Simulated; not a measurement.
LaGa$_{2}$:
```
CELL_PARAMETERS angstrom
      4.33232     0.00000     0.00000
     -2.16616     3.75190     0.00000
      0.00000     0.00000     4.45946
ATOMIC_POSITIONS crystal
  La 0.00000 0.00000 0.00000
  Ga 0.33333 0.66667 0.50000
  Ga 0.66667 0.33333 0.50000
```

Relaxed with PBE. Special points in fractions of this cell's reciprocal vectors: Γ (0.000, 0.000, 0.000); M (0.500, 0.000, 0.000); K (0.333, 0.333, 0.000); A (0.000, 0.000, 0.500); L (0.500, 0.000, 0.500); H (0.333, 0.333, 0.500).

List the band energies nearest the Fermi level at these points for the unnamed program at the PBE level (PAW).

In eV from the Fermi level; about four levels below and three above (degenerate sets whole), none deeper than 8.9 eV; points with the same levels are listed once.

```csv
k,below,above
Γ,-0.61 -0.61 -0.24 -0.06,0.38 1.79 1.79
M,-5.83 -0.89 -0.83 -0.66,1.46 1.85 1.97
K,-5.81 -5.81 -3.33 -0.03 -0.03,1.54 1.54 1.78
A,-7.83 -3.35,0.33 0.33 0.99 0.99
L,-4.80 -1.90 -1.36 -0.23,1.49 1.99 2.04
H,-6.18 -6.18 -1.81 -0.57 -0.57,1.87 2.00 2.00
```

Space group P6/mmm. The workflow started from a Materials Project entry (that database holds measured and hypothetical structures alike); the Crystallography Open Database files this formula in space group No. 191, but the cells were not matched. Whether it is the stable phase at ambient conditions was not checked. Symmetry was held in the PBE relaxation; its stability against distortions is not shown here. Scalar-relativistic: spin–orbit coupling is off unless named, which matters more the heavier the elements.

Potentials: the later of the program's two PAW sets.
